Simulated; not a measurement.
LaAl2Si2 in space group P-3m1 (No. 164; La on 1a, Al on 2d, Si on 2d) at seven volumes, DFT-PBE with PAW potentials, shape and atoms relaxed at each. One row is withheld.

| V (Å³/atom) | P (GPa) |
|---|---|
| 19.894 | 8.47 |
| 20.549 | ? |
| 21.205 | 2.40 |
| 21.861 | 0.00 |
| 22.517 | -1.97 |
| 23.173 | -3.65 |
| 23.829 | -5.17 |

Problem. Fit the shown pressures and predict the withheld one.

Solution. P = (3/2)B₀(x^(7/2) − x^(5/2))[1 + (3/4)(B′ − 4)(x − 1)] with x = (V₀/V)^(2/3). Least squares on the six rows gives V₀ = 21.870 Å³/atom, B₀ = 72.5 GPa, B′ = 4.43. At V = 20.549, x = 1.0424 and P = 5.19 GPa. The run itself gave 5.17 GPa.

The workflow started from a Materials Project entry (that database holds measured and hypothetical structures alike); the Crystallography Open Database copy checked does not list it. Whether it is the stable phase at ambient conditions was not checked. The cell was relaxed with PBE under the symmetry of its start; of distortions, only those at the zone centre were tested. Scalar-relativistic: spin–orbit coupling is off unless named, which matters more the heavier the elements.

Potentials: the later of the program's two PAW sets.
